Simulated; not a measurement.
Starting cell, hypothetical SiO2 (CdI2 type):

```xyz
6
Lattice="2.6787 0.0000 0.0000 -1.3393 2.3198 0.0000 0.0000 0.0000 10.9223" Properties=species:S:1:pos:R:3 pbc="T T T"
Si     0.0000     0.0000     0.0000
Si     0.0000     0.0000     5.4611
O      1.3393     0.7733     0.9123
O      1.3393     0.7733     6.3734
O      0.0000     1.5465     4.5489
O      0.0000     1.5465    10.0100
```

The atoms are displaced by Q × the pattern below (from a DFPT mode at A = (0.0, 0.0, 0.5), largest move 1; Q in Å), at fixed cell. (q is in reciprocal vectors of the primitive cell; the cell shown is doubled to hold the pattern.)

| atom | x | y | z |
|---|---|---|---|
| Si1 | 0.000 | 0.000 | 1.000 |
| Si2 | 0.000 | 0.000 | -1.000 |
| O3 | 0.000 | 0.000 | -0.878 |
| O4 | 0.000 | 0.000 | 0.878 |
| O5 | 0.000 | 0.000 | 0.878 |
| O6 | 0.000 | 0.000 | -0.878 |

These are PBEsol (plane waves to 420 eV, PAW, scalar-relativistic) values and carry that method's errors. k mesh 14×14×3 (Γ-centred), Fermi-Dirac smearing 0.05 eV. E stands for the smeared free energy. SiO2 was placed on the CdI2 prototype; in this space group it isn't among the measured cells at hand, so it is a hypothetical phase, unless it forms under other conditions; the measured cells at hand, not all of them of phases stable at ambient conditions, have space group No. 92 or 136 or 152 or 180. SiO2 was relaxed with its symmetry unable to fall. ΔE is measured from the undisplaced structure.

```json
[
 {"Q (Å)": "-0.1000", "ΔE (meV/cell)": "1706"},
 {"Q (Å)": "-0.0833", "ΔE (meV/cell)": "1192"},
 {"Q (Å)": "-0.0667", "ΔE (meV/cell)": "767"},
 {"Q (Å)": "-0.0500", "ΔE (meV/cell)": "433"},
 {"Q (Å)": "-0.0333", "ΔE (meV/cell)": "withheld"},
 {"Q (Å)": "-0.0167", "ΔE (meV/cell)": "48"},
 {"Q (Å)": "0.0000", "ΔE (meV/cell)": "0"},
 {"Q (Å)": "0.0167", "ΔE (meV/cell)": "48"},
 {"Q (Å)": "0.0333", "ΔE (meV/cell)": "withheld"},
 {"Q (Å)": "0.0500", "ΔE (meV/cell)": "433"},
 {"Q (Å)": "0.0667", "ΔE (meV/cell)": "767"},
 {"Q (Å)": "0.0833", "ΔE (meV/cell)": "1192"},
 {"Q (Å)": "0.1000", "ΔE (meV/cell)": "1706"}
]
```

### Question
Fit an even polynomial form (powers 2, 4) to the given rows and predict ΔE at Q = -0.0333.

### Answer
Least squares on the 11 given rows: ΔE = (174100)·Q² + (-343900)·Q⁴, in meV/cell with Q in Å; root-mean-square residual 0.5 meV/cell. At -0.0333 the fit gives 193 meV/cell; the calculation gives 193 meV/cell, the same to the digits shown. The quadratic term alone would give 193 meV/cell.

(For displaced atoms, the force is minus the slope of the energy, and its curvature is a force constant, which sets phonon frequencies.)
